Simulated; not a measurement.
A: InSb (zinc blende), a = 6.556 Å, b = 6.556 Å, c = 6.556 Å, α = 90.00°, β = 90.00°, γ = 90.00°
B: AlAs (zinc blende), a = 5.678 Å, b = 5.678 Å, c = 5.678 Å, α = 90.00°, β = 90.00°, γ = 90.00°
C: Li (bcc, W type), a = 3.477 Å, b = 3.477 Å, c = 3.477 Å, α = 90.00°, β = 90.00°, γ = 90.00°
D: BeS (zinc blende), a = b = c = 4.869 Å, α = β = γ = 90.00°

Scan: energy against volume (even scaling of the relaxed cell, symmetry kept). All come from one method, each on a k mesh of its own. All were relaxed with their symmetry unable to fall. At this level the bands of InSb touch or barely overlap; measurements give the solid a gap. Spin-orbit coupling is left out.

Task: Order them by bulk modulus (fitted) (highest first) at the level r2SCAN (plane waves to 500 eV, PAW, scalar-relativistic).

Result: D (97.5 GPa), B (75.8 GPa), A (43.5 GPa), C (13.1 GPa)

(Under strain, the slope of the energy per volume gives the stress and its curvature an elastic modulus.)
